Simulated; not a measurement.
A: RhSb3 (space group Im-3), a = b = c = 9.248 Å, α = β = γ = 90.00°
B: AlN (rock salt), a = 4.0452 Å, b = 4.0452 Å, c = 4.0452 Å, α = 90.00°, β = 90.00°, γ = 90.00°
C: Nb3Al (A15, Cr3Si type), a = 5.143 Å, b = 5.143 Å, c = 5.143 Å, α = 90.00°, β = 90.00°, γ = 90.00°
D: hypothetical Ga (diamond), a = b = c = 5.758 Å, α = β = γ = 90.00°

Scan: energy against volume (even scaling of the relaxed cell, symmetry kept). One method and one kind of scan serve all of them; meshes and ranges differ. The rock-salt cell of AlN came out of a relaxation from another generated structure; in this space group it isn't among the measured cells at hand, so whether it has been observed is unchecked; the measured ambient cells at hand have space group No. 186 or 216. All were relaxed with their symmetry unable to fall. At this level the bands of RhSb3 touch or barely overlap; measurements give the solid a gap. Ga was placed on the diamond prototype; in this space group it isn't among the measured cells at hand, so it is a hypothetical phase, unless it forms under other conditions. Nb3Al is run without spin polarisation. RhSb3 is run without spin polarisation. Spin-orbit coupling is left out. The relaxation of AlN began in Pnma and ended in this group. This structure of Nb3Al comes from the Materials Project and wasn't matched to a measured cell, so whether it has been observed is unchecked.

### Question
Rank these by bulk modulus (fitted) (highest first), as PBEsol (plane waves to 420 eV, PAW, scalar-relativistic) gives it.

### Answer
B (262 GPa), C (171 GPa), A (100 GPa), D (42.6 GPa)

(Under strain, the slope of the energy per volume gives the stress and its curvature an elastic modulus.)
